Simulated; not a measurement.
# Mg2Mn3InS8: field gradients at two levels of theory

Cell: a computed structure from the Materials Project (it need not be an observed phase).

```yaml
crystal:
  lattice:
    - [6.33594, -3.69928, 0.00000]
    - [6.33594, 3.69928, 0.00000]
    - [-4.31111, 0.00000, 6.10582]
  atoms:
    - { symbol: Mg, position: [0.12573, 0.12573, 0.87756] }
    - { symbol: Mg, position: [0.87427, 0.87427, 0.12244] }
    - { symbol: Mn, position: [0.00000, 0.50000, 0.50000] }
    - { symbol: Mn, position: [0.50000, 0.50000, 0.50000] }
    - { symbol: Mn, position: [0.50000, 0.00000, 0.50000] }
    - { symbol: In, position: [0.50000, 0.50000, 0.00000] }
    - { symbol: S, position: [0.26083, 0.26083, 0.28051] }
    - { symbol: S, position: [0.28269, 0.74690, 0.27710] }
    - { symbol: S, position: [0.74690, 0.28269, 0.27710] }
    - { symbol: S, position: [0.75117, 0.75117, 0.28517] }
    - { symbol: S, position: [0.25310, 0.71731, 0.72289] }
    - { symbol: S, position: [0.24883, 0.24883, 0.71483] }
    - { symbol: S, position: [0.73917, 0.73917, 0.71949] }
    - { symbol: S, position: [0.71731, 0.25310, 0.72289] }
```

Sites (sets of like atoms) are named by element and the number of their first atom in this list.

First run. Level of theory: DFT, PBE, plane waves and PAW, scalar-relativistic, collinear spin, 420 eV cutoff, Γ-centred 6×6×6 k-points, Fermi–Dirac smearing 0.05 eV. Start moments as typed (μB): 4 on each Mn, none on the rest.

```tsv
site	atom	V_zz (10²¹ V/m²)	η	m (μB)
Mg	1	-0.45	0.36	0.02
Mn3	3	0.58	0.99	3.62
Mn4	4	-0.66	0.39	3.65
In	6	-2.98	0.04	0.03
S7	7	-1.94	0.20	0.00
S8	8	-2.46	0.57	-0.02
S10	10	-2.67	0.74	-0.02
```

Second run. The same atoms and settings, except that the functional is r2SCAN and the cutoff is 500 eV.

Task: Given the first result, estimate the second.

Result: 

| site | atom | V_zz | η | change of V_zz | m (μB) |
| --- | --- | --- | --- | --- | --- |
| Mg | 1 | -0.48 | 0.33 | -0.03 | 0.02 |
| Mn3 | 3 | -0.97 | 0.54 | – | 3.83 |
| Mn4 | 4 | -0.79 | 0.30 | -0.13 | 3.86 |
| In | 6 | -3.00 | 0.05 | -0.02 | 0.02 |
| S7 | 7 | -2.59 | 0.21 | -0.65 | -0.05 |
| S8 | 8 | -2.87 | 0.67 | -0.41 | -0.06 |
| S10 | 10 | -3.08 | 0.83 | -0.41 | -0.06 |

The largest change of V_zz along a kept axis is on S7, from -1.94 to -2.59. In per cent, |V_zz| changes by +1 on In, +16 on S (all sites that start above 2). On Mn3 the largest principal value lies along another axis in the second run, so the two V_zz can't be compared directly. The absolute magnetisation of the cell goes from 12.6 to 13.4 μB.

The run finds no gap above 0.1 eV (a metal, or nearly one), so the gradients can move by 10 % or more with the k-mesh. Without spin–orbit coupling (the program notes it for In) the gradients can shift by some per cent, and by up to a factor of two, as the program warns. Semilocal functionals can leave a metal where correlation in the d or f shell opens a gap in the real compound, and that would change the values at and beside Mn. All moments are parallel here, as the start or the cell imposes; many such compounds order antiparallel, where fields and spin densities carried over to other atoms largely cancel. The magnetic order is the one that the run reached from its start moments, not necessarily the measured one.
For the second run: The program didn't check the stability of this electronic state in full, so a lower one may lie near.

Of two timed runs behind this (inputs of 14 atoms), the shorter took 9.8 min of wall time and the longer 22 min, on one thread of Arm Neoverse V1. Launch command: `dft run input.yaml --threads 1 --pin off --max-ram 3072MiB --backend cpu --events-out ev --progress --plain --runs-dir out`. The hosts were shared, and the program was a development build.
